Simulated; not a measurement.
**Question.** Free-standing sheets of C4H, diamond (111) sheet of 4 bilayers layer and Cr2CF2, M2XT2 MXene (fcc sites)-type layer are relaxed with the unnamed program at the PBE level (PAW). Aligned at the vacuum level, what band offsets and what type of junction result?

**Answer.** C4H: VBM -3.69, CBM -0.89 eV; Cr2CF2: VBM -6.24, CBM -5.07 eV. Valence offset 2.55 eV (C4H higher), conduction offset 4.18 eV (Cr2CF2 lower): type III (broken gap).

Mismatch of the primitive lattice constants: 2.528 against 3.039 Å, 16.8 %.

Natural alignment of Kohn–Sham levels: no interface dipole, strain or quasiparticle shift.

Spin orders computed, not proven ground states: Cr2CF2, M2XT2 MXene (fcc sites)-type layer antiferromagnetic. All cells were relaxed under the symmetry of their starts (and spin orders); stability against distortions was not tested throughout. No Hubbard U is applied. Constructed layers (a layer type filled with these elements): C4H, diamond (111) sheet of 4 bilayers layer; Cr2CF2, M2XT2 MXene (fcc sites)-type layer.

Potentials: the later of the program's two PAW sets.
